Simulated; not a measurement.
Input:

Input:
```yaml
crystal:
  lattice:
    - [7.9248851388, 0.0, 0.0]
    - [0.0, 7.6304055693, 0.0]
    - [0.0, 0.0, 6.2792724128]
  atoms:
    - { symbol: Ta, position: [0.7940382522, 0.0, 0.5] }
    - { symbol: Ta, position: [0.2059617478, 0.0, 0.5] }
    - { symbol: Ta, position: [0.7059617478, 0.0, 0.0] }
    - { symbol: Ta, position: [0.2940382522, 0.0, 0.0] }
    - { symbol: Ni, position: [0.0, 0.8877268983, 0.8573998774] }
    - { symbol: Ni, position: [0.0, 0.1122731017, 0.1426001226] }
    - { symbol: Ni, position: [0.5, 0.1122731017, 0.3573998774] }
    - { symbol: Ni, position: [0.5, 0.8877268983, 0.6426001226] }
    - { symbol: Te, position: [0.0, 0.7861963381, 0.2519124762] }
    - { symbol: Te, position: [0.0, 0.2138036619, 0.7480875238] }
    - { symbol: Te, position: [0.5, 0.2138036619, 0.7519124762] }
    - { symbol: Te, position: [0.5, 0.7861963381, 0.2480875238] }
    - { symbol: Te, position: [0.25, 0.6958444034, 0.75] }
    - { symbol: Te, position: [0.75, 0.3041555966, 0.25] }
    - { symbol: Te, position: [0.25, 0.3041555966, 0.25] }
    - { symbol: Te, position: [0.75, 0.6958444034, 0.75] }
kpoints:
  mp_grid: { grid: [5, 6, 7] }
hamiltonian:
  xc: r2scan
  pseudopotentials: { kind: paw }
scf:
  occupations: { method: gaussian, width: 0.05 }
relax:
  f_tol: 0.01
  max_steps: 60
  cell: { stress_tol: 0.008 }
output: { eigenvalues: true }
```

Output (shortened):

```
Pseudopotential: Ta, paw, valence charge 13
Pseudopotential: Ni, paw, valence charge 18
Pseudopotential: Te, paw, valence charge 16
Functional definition: r2SCAN
Crystal: 16 atoms, lattice volume = 379.708 Å³
Basis set: ecut = 500 eV, 9601 PW (Γ), exchange–correlation on 240×240×192 points (64 copies of the dense FFT grid, shifted against one another)
Bands: 152, of which v1, the nominal top of the filled ones, is band 126 counted from 1 (125 counted from 0)
Symmetry: 8 space group operations
Space group: Pmna (ITA 53), of the structure as read, at distance tolerance 7.2e-5 Å
k-points: 48 of 210
SCF 1 converged in 8 iterations: F = -119123.727913 eV  dr2 = 9.18e-8
relax step   1: F+E_penalty+E_count = -119123.72791299 eV  Δ(F+E_penalty+E_count) = +0.000e0 eV  max|allowed force component| = 5.575e-2 eV/Å  Δτ_max = 0.0000 Å  P = +0.005 GPa  Ω = 379.708 Å³  (8 SCF iters, dr2 threshold 1.00e-7 eV, accepted)
Crystal: 16 atoms, lattice volume = 379.351 Å³
Basis set: ecut = 500 eV, 9589 PW (Γ), exchange–correlation on 240×240×192 points (64 copies of the dense FFT grid, shifted against one another)
SCF 2 converged in 7 iterations: F = -119123.728912 eV  dr2 = 8.88e-8
relax step   2: F+E_penalty+E_count = -119123.72891158 eV  Δ(F+E_penalty+E_count) = -9.986e-4 eV  max|allowed force component| = 3.094e-2 eV/Å  Δτ_max = 0.0116 Å  P = +0.074 GPa  Ω = 379.351 Å³  energy of the carried Pulay correction = +1.111e-4 eV  (7 SCF …
Crystal: 16 atoms, lattice volume = 380.186 Å³
Basis set: ecut = 500 eV, 9617 PW (Γ), exchange–correlation on 240×240×192 points (64 copies of the dense FFT grid, shifted against one another)
SCF 3 converged in 7 iterations: F = -119123.729182 eV  dr2 = 3.09e-8
relax step   3: F+E_penalty+E_count = -119123.72918153 eV  Δ(F+E_penalty+E_count) = -2.700e-4 eV  max|allowed force component| = 7.870e-3 eV/Å  Δτ_max = 0.0043 Å  P = -0.013 GPa  Ω = 380.186 Å³  energy of the carried Pulay correction = -1.487e-4 eV  (7 SCF …
Crystal: 16 atoms, lattice volume = 380.166 Å³
SCF 4 converged in 8 iterations: F = -119123.729211 eV  dr2 = 1.07e-10
relax step   4: F+E_penalty+E_count = -119123.72921081 eV  Δ(F+E_penalty+E_count) = -2.928e-5 eV  max|allowed force component| = 3.621e-3 eV/Å  Δτ_max = 0.0009 Å  P = +0.003 GPa  Ω = 380.166 Å³  energy of the carried Pulay correction = -1.424e-4 eV  (8 SCF …
Crystal: 16 atoms, lattice volume = 380.206 Å³
SCF 5 converged in 8 iterations: F = -119123.729206 eV  dr2 = 2.11e-10
relax step   5: F+E_penalty+E_count = -119123.72920607 eV  Δ(F+E_penalty+E_count) = +4.736e-6 eV  max|allowed force component| = 1.813e-3 eV/Å  Δτ_max = 0.0009 Å  P = +0.003 GPa  Ω = 380.206 Å³  energy of the carried Pulay correction = -1.548e-4 eV  (8 SCF …
Crystal: 16 atoms, lattice volume = 380.206 Å³
SCF 6 converged in 7 iterations: F = -119123.729366 eV  dr2 = 1.65e-12
relax step   6: F+E_penalty+E_count = -119123.72936631 eV  Δ(F+E_penalty+E_count) = -1.602e-4 eV  max|allowed force component| = 1.806e-3 eV/Å  Δτ_max = 0.0000 Å  P = +0.003 GPa  Ω = 380.206 Å³  stress off target by 4.06e-3 GPa  SCF on the basis re-selected …
SCF converged after 7 iterations
Free energy (F): -119123.729366 eV
Harris-Foulkes:  -119123.729366 eV  (|F-HF|=1.46e-11)
Internal energy: -119123.722233 eV  (E = F + TS)
E sigma→0 (E₀):  -119123.725800 eV
Entropy (-TS):   -0.007133 eV (-0.446 meV/atom)
Fermi energy:    12.100249 eV
--- Per-component energies (eV) ---
  E_band       = -4343.973980
  E_kinetic    = 4057.234545
  E_local      = -40513.785419  (includes V_loc(G=0)·N_el)
  E_nonlocal   = 152.578724
  E_hartree    = 19985.705422
  E_xc         = -2057.891980
  E_vxc        = -2255.157352  (∫ρ·V_xc dr)
  E_paw        = -77779.467452  (= ΣΔE_a)
  E_vpaw       = -5890.742038  (= ΣTr[D̂ρ^β])
  E_aug_tail   = 0.000989  (compensation charges beyond the density's cutoff)
  E_vtau       = 134.485787  (kinetic-family band-sum trace: ∫τ·v_τ [+ j·A + Jᵃ·Aᵃ] dr)
  E_ewald      = -22966.150511
  E_core_change = -1.946552  (= ΣΔE_core)
  E_smearing   = -0.007133  (= −TS)
  E_closure    = 0.000000  (closes the sum)
  Σ components = -119123.729366   (vs F -119123.729366, Δ=0.00e0)
--- Forces (eV/Å), atoms counted from 1 ---
  atom   1  Ta    -0.00047579     0.00000000     0.00000000
  atom   2  Ta     0.00047579     0.00000000     0.00000000
  atom   3  Ta     0.00047579     0.00000000     0.00000000
  atom   4  Ta    -0.00047579     0.00000000     0.00000000
  atom   5  Ni     0.00000000    -0.00030363     0.00031925
  atom   6  Ni     0.00000000     0.00030363    -0.00031925
  atom   7  Ni     0.00000000     0.00030363     0.00031925
  atom   8  Ni     0.00000000    -0.00030363    -0.00031925
  atom   9  Te     0.00000000    -0.00178909     0.00180580
  atom  10  Te     0.00000000     0.00178909    -0.00180580
  atom  11  Te     0.00000000     0.00178909     0.00180580
  atom  12  Te     0.00000000    -0.00178909    -0.00180580
  atom  13  Te     0.00000000     0.00045071     0.00000000
  atom  14  Te     0.00000000    -0.00045071     0.00000000
  atom  15  Te     0.00000000    -0.00045071     0.00000000
  atom  16  Te     0.00000000     0.00045071     0.00000000
  max |Σ_I F_I| component: 4.34e-19 eV/Å
--- Stress (GPa, compression-positive) ---
        0.002969       0.000000       0.000000
        0.000000       0.002767       0.000000
        0.000000       0.000000       0.004060
  P = ⅓ Tr σ = 0.0033 GPa (0.033 kbar)
--- Band table (eV; the first three rows and the last of 48) ---
  k-point 0: bands = ["-94.9136", "-94.9136", "-94.9072", "-94.9072", "-58.2372", "-58.2322", "-58.2256", "-58.2202", "-53.9430", "-53.9426", "-53.9366", "-53.9365", "-53.8398", "-53.8395", "-53.8134", "-53.8134", "-53.8033", "-53.8033", "-53.7704", …
  k-point 1: bands = ["-94.9136", "-94.9136", "-94.9072", "-94.9072", "-58.2366", "-58.2316", "-58.2262", "-58.2208", "-53.9430", "-53.9426", "-53.9366", "-53.9365", "-53.8398", "-53.8396", "-53.8134", "-53.8134", "-53.8033", "-53.8033", "-53.7704", …
  k-point 2: bands = ["-94.9136", "-94.9136", "-94.9072", "-94.9072", "-58.2350", "-58.2299", "-58.2278", "-58.2225", "-53.9429", "-53.9427", "-53.9366", "-53.9365", "-53.8398", "-53.8396", "-53.8134", "-53.8134", "-53.8033", "-53.8033", "-53.7704", …
  k-point 47: bands = ["-94.9136", "-94.9136", "-94.9072", "-94.9072", "-58.2322", "-58.2316", "-58.2261", "-58.2254", "-53.9428", "-53.9428", "-53.9365", "-53.9365", "-53.8397", "-53.8397", "-53.8134", "-53.8134", "-53.8033", "-53.8033", "-53.7704", …
--- Relaxed structure (5 steps of the walk, 5 accepted, 1 SCFs on fresh bases) ---
  F+E_penalty+E_count = -119123.72936631 eV   max|allowed force component| = 1.806e-3 eV/Å   (the final SCF, on the basis selected at the relaxed cell)
  cell:  # Å, volume = 380.2057 Å³
    - [7.9156531093686615, 0.0, 0.0]
    - [0.0, 7.645402443406355, 0.0]
    - [0.0, 0.0, 6.282486502457415]
  atoms:
    - { symbol: Ta, position: [0.7952922785713424, 0.0, 0.49999999999999994] }
    - { symbol: Ta, position: [0.20470772142865754, 0.0, 0.49999999999999994] }
    - { symbol: Ta, position: [0.7047077214286575, 0.0, 0.0] }
    - { symbol: Ta, position: [0.2952922785713425, 0.0, 0.0] }
    - { symbol: Ni, position: [0.0, 0.8886311146121406, 0.857113468322406] }
    - { symbol: Ni, position: [0.0, 0.11136888538785936, 0.14288653167759394] }
    - { symbol: Ni, position: [0.5, 0.11136888538785936, 0.357113468322406] }
    - { symbol: Ni, position: [0.5, 0.8886311146121406, 0.6428865316775939] }
    - { symbol: Te, position: [0.0, 0.7857577870708817, 0.2515332397116757] }
    - { symbol: Te, position: [0.0, 0.21424221292911833, 0.7484667602883242] }
    - { symbol: Te, position: [0.5, 0.21424221292911833, 0.7515332397116757] }
    - { symbol: Te, position: [0.5, 0.7857577870708817, 0.2484667602883243] }
    - { symbol: Te, position: [0.25, 0.6967950687732571, 0.7499999999999999] }
    - { symbol: Te, position: [0.7499999999999999, 0.30320493122674275, 0.24999999999999997] }
    - { symbol: Te, position: [0.25, 0.30320493122674275, 0.24999999999999997] }
    - { symbol: Te, position: [0.7499999999999999, 0.6967950687732571, 0.7499999999999999] }
```

Cost: very roughly 29 core-minutes on shared cores.

The workflow started from a Materials Project entry (that database holds measured and hypothetical structures alike); the Crystallography Open Database copy checked does not list it. Its standing as an ambient phase is unchecked. The cell was relaxed with r²SCAN under the symmetry of its start; its stability against distortions is not shown here. The run is not spin-polarised. A crystal of weakly bound layers computed without a dispersion correction: the cell and the soft elastic constants depend strongly on that. Scalar-relativistic: spin–orbit coupling is off unless named, which matters more the heavier the elements.

Potentials: the later of the program's two PAW sets.

The program is a plane-wave DFT code.
